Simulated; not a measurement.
Input:

Input:
```yaml
crystal:
  lattice:
    - [0.0, 3.0218796996, 3.0218796996]
    - [3.0218796996, 0.0, 3.0218796996]
    - [3.0218796996, 3.0218796996, 0.0]
  atoms:
    - { symbol: Ba, position: [0.0, 0.0, 0.0] }
    - { symbol: F, position: [0.25, 0.25, 0.25] }
    - { symbol: F, position: [0.75, 0.75, 0.75] }
kpoints:
  mp_grid: { grid: [8, 8, 8] }
  band_path:
    path:
      - [[0.0, 0.0, 0.0], [0.5, 0.0, 0.5], [0.625, 0.25, 0.625]]  # Γ-X-U
      - [[0.375, 0.375, 0.75], [0.0, 0.0, 0.0], [0.5, 0.5, 0.5], [0.5, 0.25, 0.75], [0.5, 0.0, 0.5]]  # K-Γ-L-W-X
      - [VBM, CBM]
    npoints: 18
basis: { xc_grid: 2 }
hamiltonian:
  xc: lda
  pseudopotentials: { paw: { folder: ./paw }, kind: paw }
scf:
  n_extra_bands: 8
  convergence: { dr2_threshold: 0.0000000001 }
  occupations: { method: fixed }
checkpoint: { write: static.run }
output:
  forces: true
  stress: true
  eigenvalues: true
  cutoff_correction: 700 eV
  dos:
    e_range: [-15.0, 12.0]
    de: 0.05
    nscf_kmesh: { grid: [12, 12, 12] }
    projected: { site_lists: { cell: [Ba, F] } }
```

Output (shortened):

```
Pseudopotential: Ba, paw, valence charge 10
Pseudopotential: F, paw, valence charge 7
Functional definition: SPW92
Crystal: 3 atoms, lattice volume = 55.190 Å³
Basis set: ecut = 420 eV, 1067 PW (Γ), exchange–correlation on 60×60×60 points (8 copies of the dense FFT grid, shifted against one another)
Bands: 20, of which v1, the nominal top of the filled ones, is band 12 counted from 1 (11 counted from 0)
Symmetry: 48 space group operations
Space group: Fm-3m (ITA 225), of the structure as read, at distance tolerance 3.8e-5 Å
k-points: 29 of 512
SCF iter   1: F=—  HF=-7376.894067 eV  |F-HF|=—  |Δ(HF+E_count)|=         —  Δρ=1.62e-1  dr2=1.25e1  ethr=3.10e-3  ⟨swp⟩=5.1  Hψ=2743  notcnv=0  defer=154
preconditioner: auto → none
SCF iter   2: F=—  HF=-7375.143576 eV  |F-HF|=—  |Δ(HF+E_count)|=    1.75e0  Δρ=1.28e-1  dr2=5.70e0  ethr=3.10e-3  ⟨swp⟩=4.0  Hψ=1660  notcnv=0  defer=147
SCF iter   3: F=—  HF=-7373.489331 eV  |F-HF|=—  |Δ(HF+E_count)|=    1.65e0  Δρ=1.51e-2  dr2=1.42e-1  ethr=3.10e-3  ⟨swp⟩=2.9  Hψ=1011  notcnv=0  defer=151
SCF iter   4: F=—  HF=-7373.480070 eV  |F-HF|=—  |Δ(HF+E_count)|=   9.26e-3  Δρ=6.24e-3  dr2=1.70e-2  ethr=5.93e-4  ⟨swp⟩=2.2  Hψ=1088  notcnv=0  defer=163
SCF iter   5: F=—  HF=-7373.477773 eV  |F-HF|=—  |Δ(HF+E_count)|=   2.30e-3  Δρ=7.46e-4  dr2=1.83e-4  ethr=7.09e-5  ⟨swp⟩=2.6  Hψ=736  notcnv=0  defer=169
SCF iter   6: F=—  HF=-7373.477776 eV  |F-HF|=—  |Δ(HF+E_count)|=   3.07e-6  Δρ=6.12e-5  dr2=1.32e-6  ethr=7.60e-7  ⟨swp⟩=2.4  Hψ=1050  notcnv=0  defer=169
SCF iter   7: F=—  HF=-7373.477777 eV  |F-HF|=—  |Δ(HF+E_count)|=   1.31e-6  Δρ=1.15e-5  dr2=6.23e-8  ethr=5.48e-9  ⟨swp⟩=2.6  Hψ=811  notcnv=0  defer=124
SCF iter   8: F=-7373.477777 eV  HF=-7373.477777 eV  |F-HF|=3.46e-11  |Δ(HF+E_count)|=   1.39e-8  Δρ=3.11e-7  dr2=7.25e-11  ethr=1.00e-12  ⟨swp⟩=11.3  Hψ=4900  notcnv=0
SCF 1 converged in 8 iterations: F = -7373.477777 eV  dr2 = 7.25e-11
NSCF: frozen V_eff on 16 k-points
NSCF: frozen V_eff on 16 k-points
NSCF: frozen V_eff on 16 k-points
NSCF: frozen V_eff on 16 k-points
NSCF: frozen V_eff on 2 k-points
NSCF: frozen V_eff on 4 k-points
NSCF: frozen V_eff on 8 k-points
NSCF: frozen V_eff on 8 k-points
NSCF: frozen V_eff on 7 k-points
NSCF: frozen V_eff on 9 k-points
NSCF: frozen V_eff on 5 k-points
NSCF: frozen V_eff on 1 k-points
NSCF: frozen V_eff on 129 k-points
NSCF: frozen V_eff on 72 k-points
SCF converged after 8 iterations
Free energy (F): -7373.477777 eV
Harris-Foulkes:  -7373.477777 eV  (|F-HF|=3.46e-11)
Internal energy: -7373.477777 eV  (E = F + TS)
E sigma→0 (E₀):  -7373.477777 eV
Estimated correction to a cutoff of 700 eV: -0.012438 eV
Fermi energy:    3.472542 eV
--- Per-component energies (eV) ---
  E_band       = -91.215809
  E_kinetic    = 555.050557
  E_local      = -1532.087537  (includes V_loc(G=0)·N_el)
  E_nonlocal   = 275.103216
  E_hartree    = 564.308006
  E_xc         = -349.228548
  E_vxc        = -326.301494  (∫ρ·V_xc dr)
  E_paw        = -5410.970211  (= ΣΔE_a)
  E_vpaw       = -191.597866  (= ΣTr[D̂ρ^β])
  E_aug_tail   = 0.001404  (compensation charges beyond the density's cutoff)
  E_ewald      = -1476.163688
  E_core_change = 0.509023  (= ΣΔE_core)
  E_smearing   =  0.000000  (= −TS)
  E_closure    =  0.000000  (closes the sum)
  Σ components = -7373.477777   (vs F -7373.477777, Δ=0.00e0)
  [band-id]    e_kinetic+e_local+e_nonlocal+2·e_hartree+e_vxc+e_vpaw+e_augmentation_tail = -91.215709   (vs E_band -91.215809, Δ=1.01e-4)
--- Forces (eV/Å), atoms counted from 1 ---
  atom   1  Ba     0.00000000     0.00000000     0.00000000
  atom   2  F      0.00000000     0.00000000     0.00000000
  atom   3  F      0.00000000     0.00000000     0.00000000
  max |Σ_I F_I| component: 2.78e-17 eV/Å
--- Stress (GPa, compression-positive) ---
       -0.001189       0.000000       0.000000
        0.000000      -0.001189       0.000000
        0.000000       0.000000      -0.001189
  P = ⅓ Tr σ = -0.0012 GPa (-0.012 kbar)
--- Band table (eV; the first three rows and the last of 29) ---
  k-point 0: bands = ["-19.2734", "-15.1936", "-15.0190", "-3.9333", "-3.9333", "-3.9333", "1.6767", "1.6767", "1.6767", "3.3055", "3.3055", "3.3055", "10.2364", "12.9174", "12.9174", "15.4907", "15.4907", "15.4907", "16.2838", "16.2838"]
  k-point 1: bands = ["-19.2293", "-15.2129", "-15.0772", "-3.9761", "-3.9701", "-3.9701", "1.7558", "1.7558", "1.8818", "3.1842", "3.2887", "3.2887", "10.6155", "12.8963", "12.8963", "15.2610", "15.4954", "15.4954", "16.0818", "16.4239"]
  k-point 2: bands = ["-19.1167", "-15.2940", "-15.1898", "-4.0646", "-4.0552", "-4.0552", "1.9324", "1.9324", "2.3680", "2.9450", "3.2641", "3.2641", "11.4596", "12.8773", "12.8773", "14.6862", "15.5254", "15.5254", "15.8060", "16.6386"]
  k-point 28: bands = ["-18.8158", "-15.4867", "-15.4867", "-4.5363", "-4.0928", "-4.0928", "2.0291", "2.8719", "3.0395", "3.0806", "3.0806", "3.1328", "10.9087", "13.5870", "13.7787", "13.7787", "16.1559", "16.1559", "16.1687", "16.7646"]
```

Cost: roughly 10 core-seconds on shared cores.

Symmetry was held in the LDA relaxation. Scalar-relativistic: spin–orbit coupling is off unless named, which matters more the heavier the elements.

Potentials: the earlier of the program's two PAW sets. The files were generated under PBE; for other functionals the program regenerates the frozen cores, and for LDA and PBEsol the local potential too.

The program is a plane-wave DFT code.
